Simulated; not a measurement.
A short materials screen. For a tunnel junction or a leaky gate film, the slowest evanescent state at the electrodes' Fermi level sets the resistance.

MgO serves as the reference. The Fermi level is put at mid-gap. Of the planes computed for each crystal, the one with the slowest decay is listed. Wanted: the thickness for 8 decades of attenuation, and how many decades a 1.5 nm film gains over the reference.

Where the numbers come from: plane, in the cell as filed, gap, decay constant k, slowest state: r²SCAN, complex band structure, on cells taken as filed or relaxed beforehand.

Whether these are the forms stable at ambient conditions was not checked: La4Ti3O12 (R-3, hR19); Cs2SrV4O12 (P4/mmm, tP19); K2CuVSe4 (Fddd, oF64); NaCdVO4 (Cmcm, oS28); Li2H2SO5 (P2₁, mP20); RbCu2VS4 (Ama2, oS32); CuAlBr4 (P-42c, tP12). Run without spin polarisation: Cs2SrV4O12 (P4/mmm, tP19), K2CuVSe4 (Fddd, oF64), NaCdVO4 (Cmcm, oS28), RbCu2VS4 (Ama2, oS32). Cells under pressure at the level used (negative: too large): La4Ti3O12 (R-3, hR19) −3 GPa, Cs2SrV4O12 (P4/mmm, tP19) −6 GPa, NaCdVO4 (Cmcm, oS28) −7 GPa, Li2H2SO5 (P2₁, mP20) −4 GPa. Spin–orbit coupling is left out unless named; no shift is given for La4Ti3O12 (R-3, hR19), Cs2SrV4O12 (P4/mmm, tP19), K2CuVSe4 (Fddd, oF64), NaCdVO4 (Cmcm, oS28), RbCu2VS4 (Ama2, oS32), CuAlBr4 (P-42c, tP12).

```
crystal                     plane, in the cell as filed  gap on the mesh (eV)  k at mid-gap (1/Å)  planes computed  slowest state
--------------------------  ---------------------------  --------------------  ------------------  ---------------  -------------
La4Ti3O12 (R-3, hR19)                             (101)                  3.35               0.399                1           at Γ
Cs2SrV4O12 (P4/mmm, tP19)                         (100)                  2.78               0.451                1          off Γ
K2CuVSe4 (Fddd, oF64)                             (001)                  1.17               0.389                1           at Γ
NaCdVO4 (Cmcm, oS28)                              (001)                  2.99               0.542                1          off Γ
Li2H2SO5 (P2₁, mP20)                              (010)                  6.20               0.520                1           at Γ
RbCu2VS4 (Ama2, oS32)                             (010)                  1.26               0.400                1          off Γ
MgO (rock salt), reference                        (111)                  5.76               0.362                3           at Γ
CuAlBr4 (P-42c, tP12)                             (001)                  2.71               0.279                1           at Γ
```

Model: decades per nm = 2k × 10 Å/ln 10 = 8.686 k; thickness = 8/(decades per nm); extra decades of a 1.5 nm film = 1.5 × (row − reference).

Compute decades per nm, thickness and decades beyond the reference for K2CuVSe4 (Fddd, oF64), showing the steps.


- decades per nm: 8.686 × 0.389 = 3.379
- thickness: 8/3.379 = 2.37 nm
- decades beyond the reference: 1.5 × (3.379 − 3.144) = 0.4

Put the candidates in order of decades per nm, highest first.

The same steps for every row:

```csv
crystal,decades per nm,thickness (nm),decades beyond the reference
"La4Ti3O12 (R-3, hR19)",3.466,2.31,0.5
"Cs2SrV4O12 (P4/mmm, tP19)",3.917,2.04,1.2
"K2CuVSe4 (Fddd, oF64)",3.379,2.37,0.4
"NaCdVO4 (Cmcm, oS28)",4.708,1.70,2.3
"Li2H2SO5 (P2₁, mP20)",4.517,1.77,2.1
"RbCu2VS4 (Ama2, oS32)",3.474,2.30,0.5
"MgO (rock salt), reference",3.144,2.54,0.0
"CuAlBr4 (P-42c, tP12)",2.423,3.30,−1.1
```

By decades per nm (highest first): NaCdVO4 (Cmcm, oS28) (4.708 ± 0.28) ≈ Li2H2SO5 (P2₁, mP20) (4.517 ± 0.27), Cs2SrV4O12 (P4/mmm, tP19) (3.917 ± 0.24), RbCu2VS4 (Ama2, oS32) (3.474 ± 0.21) ≈ La4Ti3O12 (R-3, hR19) (3.466 ± 0.21) ≈ K2CuVSe4 (Fddd, oF64) (3.379 ± 0.20) ≈ MgO (3.144 ± 0.19), CuAlBr4 (P-42c, tP12) (2.423 ± 0.15). The ± follows from allowances picked for this note (decay constant k 6 %), carried to first order and added in quadrature; ≈ joins neighbours closer than their two ± added in quadrature. 5 of the 7 others clearly beat the reference on this figure.

How does decay constant k go with gap in this set, and what is the usual reason?

The usual expectation is that decay constant k rises with gap (in a two-band picture k at mid-gap grows as the square root of gap times mass). These rows show no such trend (rank correlation 0.29 over 8 rows); without MgO it is 0.57.

The gaps are the functional's own, as a rule smaller than measured ones, and k shrinks with them; planes not computed could decay more slowly; interface matching and symmetry filtering by the electrodes are not included. Where several phases of a formula are at hand, those over 0.1 eV/atom above the lowest were not drawn (by r²SCAN where it compared them, else by the largest value; a layered or molecular lowest phase counts only with a dispersion term); other phases could lie lower still. Crystals of Pb, Bi, Tl or Hg, those whose gap spin–orbit coupling moves by over 0.3 eV, and those of Te, I or Sb with no such test at hand were not drawn. Rows were sampled with a lean to familiar crystals, related or not, whatever their agreement with measurement; tables with many equal figures were not kept. Limits of the draw: gap over 1 eV, no layered crystals, primitive or conventional cells alone; no unfamiliar magnets, and cubic perovskites only if shown or known to be stable. As a rule kept out of such tables: 4f compounds, open-shell compounds run without a Hubbard term, cells found unstable in the tests at hand, cells close to a higher symmetry, and runs set to a pressure or over 12 % in volume from the crystal's fullest run.
